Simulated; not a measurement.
Here is an unrelaxed guess for SmO₃.

```xyz
4
Lattice="2.9905 0.0000 0.0000 0.0000 2.9905 0.0000 0.0000 0.0000 7.7967" Properties=species:S:1:pos:R:3 pbc="T T T"
Sm    0.0000    0.0000    0.0000
O     1.4953    1.4953    5.9584
O     0.0000    0.0000    3.8984
O     1.4953    1.4953    1.8383
```

The calculation used an electronic-structure code, DFT PBE, scalar-relativistic, plane waves, PAW, and for the lanthanide a 4f-in-core norm-conserving potential. Cutoff 690 eV; k points 6×6×2 on the computed 4-atom cell (Γ-centred); Gaussian smearing, width 0.10 eV; no spin polarisation.

Energies over the elements count from the elements' standard structures at the same level (O₂ as a molecule), with no fitted energy shifts.

Q: How far from equilibrium is it?

A: The pressure is -13.3 GPa (the mean over three directions, positive in compression), the largest force is 3.95 eV/Å, and the energy is +0.67 eV/atom against the elements. The shortest distance is 2.80 Å.

Q: Is it a good guess?

A: A poor one: relaxing gains about 2.1 eV/atom (the start's value is from the coarse mesh, so the gain is rough) in 24 ionic steps and ends at −1.46 eV/atom on the finer mesh. The symmetry stays P4/mmm (No. 123). The volume per atom shrinks by 20.9 %, from 17.4 to 13.8 Å³. The shortest distance goes from 2.80 Å (Sm–O) to 1.48 Å (O–O). The end holds O–O pairs (shortest 1.48 Å, as in peroxide). The ratio c/a of the conventional cell changes by a factor of 0.48. Conventional cell: a = 3.525 Å, c = 4.440 Å. Sm is surrounded by 2 O at 2.22 Å and 8 O at 2.60 Å; around O on a site of symmetry 4mm lie 1 O at 1.48 Å and 4 Sm at 2.60 Å; O on a site of symmetry 4/mmm is surrounded by 2 Sm at 2.22 Å.

The last run used a 14×14×10 mesh (in the run's order of axes) for its 4-atom cell and Gaussian smearing of 0.10 eV. An odd number of valence electrons (the lanthanide is held trivalent, its 4f shell in the core) allows no gap without spin; another valence of the lanthanide, a larger cell or a magnetic state could open one. The cell is a metal run without spin; a magnetic state may lie lower. The relaxation can't lower the symmetry of the start, and the grade says only how near the guess is to its own end. Symmetry constrained the relaxation, so the result can be a saddle point. Another cell of SmO3 relaxed alike, in P1, lies 0.44 eV/atom lower, so this cell isn't the stable form at this level.

The lanthanide is trivalent by construction, without f bands, f moments or other valences. The reference runs of the other elements, and any phases without the lanthanide, used 420 eV, which shifts energies against them by under 10 meV/atom. The lanthanide's reference is the lowest of its hcp, dhcp and fcc cells.

Wall time of the runs, where recorded: PBE single point (4 atoms), 2.9 s; PBE cell relaxation (4 runs, 4 to 8 atoms), 6.1 s to 4.1 min each. They ran on one thread of AMD EPYC 9R45 (Zen 5). Launch command: `dft run input.yaml --threads 1 --pin off --max-ram 2560MiB --backend cpu --events-out ev --progress --plain --runs-dir out`. The times give a sense of scale, and aren't a controlled comparison. The hosts were shared, so the times are rough. The program was a development build.
